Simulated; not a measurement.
Crystals of one space group, with the same sites and like axis ratios (I4/mcm), relaxed and computed with PBE (plane waves, PAW).

```json
[
 {"crystal": "VSi2", "a (Å)": "5.971", "V (Å³/atom)": "14.31", "spin order and moments (μB)": "moments vanished", "ΔH_f (eV/atom)": "-0.13"},
 {"crystal": "TiGe2", "a (Å)": "6.435", "V (Å³/atom)": "18.97", "spin order and moments (μB)": "not spin-polarised", "ΔH_f (eV/atom)": "-0.22"},
 {"crystal": "VGe2", "a (Å)": "___", "V (Å³/atom)": "___", "spin order and moments (μB)": "moments vanished", "ΔH_f (eV/atom)": "___"},
 {"crystal": "CrGe2", "a (Å)": "6.054", "V (Å³/atom)": "14.86", "spin order and moments (μB)": "moments vanished", "ΔH_f (eV/atom)": "0.01"},
 {"crystal": "Ge2Mo", "a (Å)": "6.212", "V (Å³/atom)": "16.86", "spin order and moments (μB)": "not spin-polarised", "ΔH_f (eV/atom)": "-0.04"},
 {"crystal": "TaGe2", "a (Å)": "6.356", "V (Å³/atom)": "18.31", "spin order and moments (μB)": "not spin-polarised", "ΔH_f (eV/atom)": "0.00"},
 {"crystal": "Ge2W", "a (Å)": "6.212", "V (Å³/atom)": "16.96", "spin order and moments (μB)": "not spin-polarised", "ΔH_f (eV/atom)": "0.12"}
]
```

Question: Complete the blanks.

Answer: 
- VGe2, a (Å): 6.193
- VGe2, V (Å³/atom): 15.97
- VGe2, ΔH_f (eV/atom): -0.11

Constructed cells (a structure type filled with these elements, in neither database checked): VSi2, I4/mcm (Si on 8h, V on 4a); TiGe2, I4/mcm (Ge on 8h, Ti on 4a); VGe2, I4/mcm (Ge on 8h, V on 4a); CrGe2, I4/mcm (Ge on 8h, Cr on 4a); Ge2Mo, I4/mcm (Ge on 8h, Mo on 4a); TaGe2, I4/mcm (Ge on 8h, Ta on 4a); Ge2W, I4/mcm (Ge on 8h, W on 4a). Began spin-polarised and lost the moments: VSi2, I4/mcm (Si on 8h, V on 4a); VGe2, I4/mcm (Ge on 8h, V on 4a); CrGe2, I4/mcm (Ge on 8h, Cr on 4a). All cells were relaxed under the symmetry of their starts (and spin orders); stability against distortions was not tested throughout. Rows with no word on spin ran without spin polarisation. Scalar-relativistic: spin–orbit coupling is off unless named, which matters more the heavier the elements.

Potentials: the later of the program's two PAW sets.

Formation energies count from the lowest solids of the elements computed at the same level, not from gases.
